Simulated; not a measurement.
In LDA in a plane-wave PAW code, Ge in the hexagonal phase (P6_3/mmc; Ge on 4f) relaxes to a = 3.959 Å, c = 6.532 Å. Ge has 4 nearest neighbours from 2.43 Å (tetrahedral).

Electronic character: no gap, with almost no states at the Fermi level (zero-gap or semimetallic).

An equation-of-state fit gives a bulk modulus of 721 kbar. The relaxed-ion elastic constants in GPa are C11 = 144, C12 = 41.8, C13 = 27.4, C33 = 167, C44 = 40.3. The elastic constants imply a Debye temperature near 353 K.

The first step of the workflow began from a Materials Project structure, measured or hypothetical; the Crystallography Open Database copy checked does not list it. It is not the phase usual at ambient conditions (space group No. 227). The LDA relaxation kept the symmetry of its start; whether a distortion lowers the energy is not shown. As this level gives no gap, shear constants depend on the k-mesh and smearing (Fermi–Dirac, 0.1 eV here). Spin–orbit coupling is left out wherever it is not named.

Potentials: the later of the program's two PAW sets.
